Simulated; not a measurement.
A starting guess for ReC:

```xyz
2
Lattice="2.7398 0.0000 0.0000 0.0000 2.7398 0.0000 0.0000 0.0000 2.7398" Properties=species:S:1:pos:R:3 pbc="T T T"
Re     0.0000     0.0000     0.0000
C      1.3699     1.3699     1.3699
```

Problem. What pressure does DFT-PBE with PAW potentials find here?

Solution. -18.1 GPa.

Problem. Cell and atoms are relaxed under the start's symmetry. What changes?

Solution. The volume shrinks by 5.0 % and the energy changes by -30 meV/atom; space group Pm-3m. Structure at the end of this first relaxation, on a coarse k-mesh:
```xyz
2
Lattice="2.6935 0.0000 0.0000 0.0000 2.6935 0.0000 0.0000 0.0000 2.6935" Properties=species:S:1:pos:R:3 pbc="T T T"
Re     0.0000     0.0000     0.0000
C      1.3468     1.3468     1.3468
```

A made-up cell: these elements were put on the sites of a structure type; neither database checked (COD, Materials Project) lists it. Whether it is the stable phase at ambient conditions was not checked. The cell was relaxed with PBE under the symmetry of its start; its stability against distortions is not shown here. No spin polarisation was allowed. Spin–orbit coupling is left out wherever it is not named.

Potentials: the earlier of the program's two PAW sets.
